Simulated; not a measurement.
An input:

Input:
```yaml
crystal:
  lattice:
    - [0.0, 2.0352935897, 2.0352935897]
    - [2.0352935897, 0.0, 2.0352935897]
    - [2.0352935897, 2.0352935897, 0.0]
  atoms:
    - { symbol: N, position: [0.0, 0.0, 0.0] }
    - { symbol: Al, position: [0.5, 0.5, 0.5] }
kpoints:
  mp_grid: { grid: [9, 9, 9] }
hamiltonian:
  xc: hse06
  pseudopotentials: { kind: paw }
scf:
  n_extra_bands: 6
  occupations: { method: fixed }
output:
  eigenvalues: true
  eigenstates:
    e_range: [-9.0, 14.7]
    kpoints:
      - [0.0, 0.0, 0.0]  # VBM
      - [0.0, 0.5, 0.5]  # CBM
      - [0.0, 0.0, 0.0]  # GAMMA
      - [0.5, 0.0, 0.5]  # X
      - [0.5, 0.5, 0.5]  # L
      - [0.5, 0.25, 0.75]  # W
      - [0.375, 0.375, 0.75]  # K
      - [0.625, 0.25, 0.625]  # U
```

Problem. How many symmetry operations and irreducible k-points will the run report?

Solution. 48 operations, 35 of 729 k-points.

Problem. With a cutoff of 420 eV, how many plane waves at Γ?

Solution. 331.

It took around 60 core-seconds (rough) on shared server cores.

The points marked VBM and CBM come from a semilocal run.

Space group Fm-3m (rock salt). This is a known high-pressure phase of the composition, computed here at zero pressure and temperature. The cell was relaxed with PBE under the symmetry of its start; phonons on a q-mesh show no instability.

Potentials: the later of the program's two PAW sets.

The program is a plane-wave DFT code.
